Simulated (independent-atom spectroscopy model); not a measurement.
Simulated survey. Each area is atoms × Dirac-Hartree-Slater cross section × dipole angular factor (unpolarised light) × TPP-2M mean free path, with flat transmission and tabulated elemental binding energies, so there are no chemical shifts. The TPP-2M gap parameter is set to 0, which shortens the paths if the solid is an insulator. Listed are full shells bound by more than 14 eV, with kinetic energy above 150 eV and area above 1 % of the strongest (a doublet is listed only if both partners pass the cuts on binding and kinetic energy, and then whole if its stronger partner passes 1 %); Auger lines and the 2s levels of N, O and F are left out, and shallow levels are bands in real solids. Conditions: photon energy 1486.7 eV, 54.7° between source and analyser; density 8.804 g/cm³.

Question: Every element of the compound shows at least one peak. Which elements are present, and in what ratio?

| binding energy (eV) | relative intensity |
| --- | --- |
| 16.9 | 13.2 |
| 17.7 | 9.2 |
| 23.8 | 10.4 |
| 26.9 | 7.3 |
| 73.5 | 23.5 |
| 92.6 | 8.1 |
| 119.0 | 3.1 |
| 122.9 | 7.0 |
| 157.0 | 75.8 |
| 159.3 | 3.1 |
| 162.3 | 59.3 |
| 440.1 | 62.0 |
| 443.9 | 100.0 |
| 451.4 | 68.7 |
| 464.0 | 41.3 |
| 665.3 | 57.8 |
| 678.8 | 25.0 |
| 703.2 | 27.5 |
| 805.2 | 7.1 |
| 827.2 | 17.7 |
| 939.0 | 5.8 |

In this model the signal per atom, relative to the largest, is 0.792 for the peak at 443.9, 1.00 for the peak at 157.0.

Answer: In₅Bi₃. Assignments: 16.9 In 4d5/2, 17.7 In 4d3/2, 23.8 Bi 5d5/2, 26.9 Bi 5d3/2, 73.5 In 4p, 92.6 Bi 5p3/2, 119.0 Bi 5p1/2, 122.9 In 4s, 157.0 Bi 4f7/2, 159.3 Bi 5s, 162.3 Bi 4f5/2, 440.1 Bi 4d5/2, 443.9 In 3d5/2, 451.4 In 3d3/2, 464.0 Bi 4d3/2, 665.3 In 3p3/2, 678.8 Bi 4p3/2, 703.2 In 3p1/2, 805.2 Bi 4p1/2, 827.2 In 3s, 939.0 Bi 4s. Intensity over signal per atom gives In 100.0/0.792 ≈ 130, Bi 75.8/1.00 ≈ 76, in the ratio 5 : 3.
